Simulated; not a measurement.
Consider the following.

Cu2SiSe3:
```xyz
12
Lattice="3.3720 5.9163 0.0000 -3.3720 5.9163 0.0000 -2.1546 0.0000 6.4156" Properties=species:S:1:pos:R:3 pbc="T T T"
Si    -0.9314    10.8288     3.3608
Si     0.1459     1.0038     0.1530
Cu    -0.9941     2.8992     3.2234
Cu     0.0832     8.9335     0.0157
Cu    -1.0706     6.9351     3.2098
Cu     0.0067     4.8976     0.0020
Se    -1.0276     6.9251     0.7926
Se    -2.1049     4.9075     4.0004
Se    -2.0841     8.9636     4.0255
Se    -1.0068     2.8690     0.8177
Se     2.3207     4.9814     0.9231
Se     1.2434     6.8513     4.1308
```

This is the PBE-relaxed structure. x, y and z are the axes in which the lattice vectors are written.

All from plane-wave PAW PBE, unless another level is named. Give the band gap.

0.20 eV (smallest direct gap 0.21 eV).

What about the formation energy from the elements (no fitted shifts)?

-0.28 eV/atom.

And the valence-band maximum?

off the standard path, at k = (-0.026, 0.023, -0.003) in fractions of the reciprocal vectors.

Predict the conduction-band minimum.

at Γ.

Space group Cc. The workflow started from a Materials Project entry (that database holds measured and hypothetical structures alike); the Crystallography Open Database copy checked does not list it. With Si and Cu taken as one species the cell has the higher symmetry F-43m, so it may be an ordered model of a mixed-site phase. Its standing as an ambient phase is unchecked. Symmetry was held in the PBE relaxation; its stability against distortions is not shown here. The run is not spin-polarised. The references are the lowest solids computed at this level, not always the standard phases. Spin–orbit coupling is left out wherever it is not named.

Potentials: the later of the program's two PAW sets.
